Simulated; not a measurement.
Starting cell, LaNbO$_{4}$ (space group I4_1/a):

```
LaNbO4
1.0
   -2.66349     2.66349     5.65752
    2.66349    -2.66349     5.65752
    2.66349     2.66349    -5.65752
La Nb O
2 2 8
Direct
  0.00000   0.00000   0.00000
  0.75000   0.25000   0.50000
  0.50000   0.50000   0.00000
  0.25000   0.75000   0.50000
  0.65172   0.58024   0.40942
  0.33024   0.42082   0.42852
  0.17082   0.24230   0.59058
  0.99230   0.90172   0.57148
  0.09828   0.66976   0.09058
  0.41976   0.82918   0.07148
  0.57918   0.00770   0.90942
  0.75770   0.34828   0.92852
```

A phonon eigenvector at Γ is frozen into this cell: atom i moves by Q times the vector below, so Q is the largest atomic displacement, in Å. The cell is held.

```json
[
 {"atom": "La1", "x": "0.000", "y": "0.000", "z": "-0.296"},
 {"atom": "La2", "x": "0.000", "y": "0.000", "z": "0.296"},
 {"atom": "Nb3", "x": "0.000", "y": "0.000", "z": "1.000"},
 {"atom": "Nb4", "x": "0.000", "y": "0.000", "z": "-1.000"},
 {"atom": "O5", "x": "-0.577", "y": "-0.113", "z": "0.482"},
 {"atom": "O6", "x": "-0.113", "y": "0.577", "z": "-0.482"},
 {"atom": "O7", "x": "0.577", "y": "0.113", "z": "0.482"},
 {"atom": "O8", "x": "0.113", "y": "-0.577", "z": "-0.482"},
 {"atom": "O9", "x": "0.577", "y": "0.113", "z": "-0.482"},
 {"atom": "O10", "x": "0.113", "y": "-0.577", "z": "0.482"},
 {"atom": "O11", "x": "-0.577", "y": "-0.113", "z": "-0.482"},
 {"atom": "O12", "x": "-0.113", "y": "0.577", "z": "0.482"}
]
```

Calculation: LDA (plane waves to 420 eV, PAW, scalar-relativistic). k mesh 7×7×7 (Γ-centred), Fermi-Dirac smearing 0.05 eV. Energies are smeared free energies. LaNbO4 is run without spin polarisation. LaNbO4 was relaxed with its symmetry unable to fall. This is one of several known forms of LaNbO4; the measured ambient cells at hand have space group No. 15. ΔE is measured from the undisplaced structure.

| Q (Å) | ΔE (meV/cell) |
|---|---|
| -0.1000 | 27.4 |
| -0.0833 | withheld |
| -0.0667 | 11.9 |
| -0.0500 | 6.6 |
| -0.0333 | 2.9 |
| -0.0167 | 0.7 |
| 0.0000 | 0.0 |
| 0.0167 | 0.7 |
| 0.0333 | 2.9 |
| 0.0500 | 6.6 |
| 0.0667 | 11.9 |
| 0.0833 | withheld |
| 0.1000 | 27.4 |

Q: Fit an even polynomial form (powers 2, 4) to the given rows and predict ΔE at Q = -0.0833.

A: Least squares on the 11 given rows: ΔE = (2614)·Q² + (12600)·Q⁴, in meV/cell with Q in Å; root-mean-square residual 0.02 meV/cell. At -0.0833 the fit gives 18.7 meV/cell; the calculation gives 18.7 meV/cell, the same to the digits shown. The quadratic term alone would give 18.1 meV/cell.

(For displaced atoms, the force is minus the slope of the energy, and its curvature is a force constant, which sets phonon frequencies.)
